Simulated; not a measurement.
**PW, first-principles data**

PW:
```cif
data_PW
_chemical_formula_sum 'W1 P1'
_space_group_name_H-M_alt 'Pm-3m'
_space_group_IT_number 221
_space_group_name_Hall '-P 4 2 3'
_cell_length_a 2.98590
_cell_length_b 2.98590
_cell_length_c 2.98590
_cell_angle_alpha 90.000
_cell_angle_beta 90.000
_cell_angle_gamma 90.000
loop_
_atom_site_label
_atom_site_type_symbol
_atom_site_symmetry_multiplicity
_atom_site_Wyckoff_symbol
_atom_site_fract_x
_atom_site_fract_y
_atom_site_fract_z
_atom_site_occupancy
W1 W 1 a 0.00000 0.00000 0.00000 1
P1 P 1 b 0.50000 0.50000 0.50000 1
```

Space group Pm-3m (No. 221), CsCl type; conventional cell a = b = c = 2.9859 Å, α = β = γ = 90.00°.

Method: the unnamed program at the PBEsol level (PAW). The cell and atoms are relaxed at this level. Other levels are named where they apply.

**Cell and energy**

| Quantity | Result |
|---|---|
| Volume per atom | 13.31 Å³ |
| Density | 13.40 g/cm³ |
| Formation energy from the elements (no fitted shifts) | -0.23 eV/atom |

**Electronic structure**

| Quantity | Value |
|---|---|
| Electronic character | metallic (no gap) |
| Density of states at the Fermi level | 0.58 states/eV per atom (mean over ±0.08 eV) |
| Gap with spin–orbit coupling | none (metallic) |

**Mechanics**

| Quantity | Value |
|---|---|
| Bulk modulus (Birch–Murnaghan fit) | 278 GPa |
| Pressure derivative B′ | 4.5 |
| Elastic constants (relaxed ions, GPa) | C11 = 516, C12 = 159, C44 = 148 |
| Mechanical stability | stable (all eigenvalues of C positive) |
| Hill bulk and shear moduli | 278 and 160 GPa |
| Young's modulus | 402 GPa |
| Poisson's ratio | 0.26 |
| Debye temperature from the elastic constants | 482 K |

**Phonons**

| Property | Value |
|---|---|
| Highest zone-centre frequency | 218 cm⁻¹ |
| Zone-centre stability | no imaginary mode at Γ |

A made-up cell: these elements were put on the sites of a structure type; neither database checked (COD, Materials Project) lists it. COD files the formula under space group No. 62. Whether it is the stable phase at ambient conditions was not checked. The PBEsol relaxation kept the symmetry of its start. No spin polarisation was allowed. As this level gives no gap, shear constants depend on the k-mesh and smearing (Fermi–Dirac, 0.1 eV here). As this level gives no gap, phonon frequencies hold no LO–TO term and depend on the k-mesh and smearing (Fermi–Dirac, 0.1 eV here). The references are the lowest solids computed at this level, not always the standard phases. Spin–orbit coupling is left out wherever it is not named.

Potentials: the earlier of the program's two PAW sets. The files were generated under PBE; for other functionals the program regenerates the frozen cores, and for LDA and PBEsol the local potential too.
